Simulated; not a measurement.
YN (rock salt)

```
CELL_PARAMETERS angstrom
      0.00000     4.90584     4.90584
      2.45292     2.45292     4.90584
      2.45292     2.45292     0.00000
ATOMIC_POSITIONS crystal
  Y  0.00000 0.50000 0.50000
  Y  0.50000 0.50000 0.50000
  N  0.00000 0.00000 0.00000
  N  0.50000 0.00000 0.00000
```

The atoms are displaced by Q × the pattern below (from a DFPT mode at X = (0.5, 0.5, 0.0), largest move 1; Q in Å), at fixed cell. (q is in reciprocal vectors of the primitive cell; the cell shown is doubled to hold the pattern.)

| atom | x | y | z |
|---|---|---|---|
| Y1 | 0.000 | 0.000 | -1.000 |
| Y2 | 0.000 | 0.000 | 1.000 |
| N3 | 0.000 | 0.000 | 0.611 |
| N4 | 0.000 | 0.000 | -0.611 |

All values below come from PBE (plane waves to 420 eV, PAW, scalar-relativistic). k mesh 12×12×12 (Γ-centred), Fermi-Dirac smearing 0.05 eV. The energy includes the smearing's −TS. The relaxation of YN began in Pnma and ended in this group. YN is run without spin polarisation. YN was relaxed with its symmetry unable to fall. The zero of ΔE is the undisplaced structure.

What ΔE (eV/cell) does the calculation give at Q (Å) = -0.083, -0.067, -0.050, -0.017, 0.017, 0.033, 0.050, 0.083?


| Q (Å) | ΔE (eV/cell) |
|---|---|
| -0.083 | 0.1212 |
| -0.067 | 0.0768 |
| -0.050 | 0.0428 |
| -0.017 | 0.0047 |
| 0.017 | 0.0047 |
| 0.033 | 0.0189 |
| 0.050 | 0.0428 |
| 0.083 | 0.1212 |

(For displaced atoms, the force is minus the slope of the energy, and its curvature is a force constant, which sets phonon frequencies.)
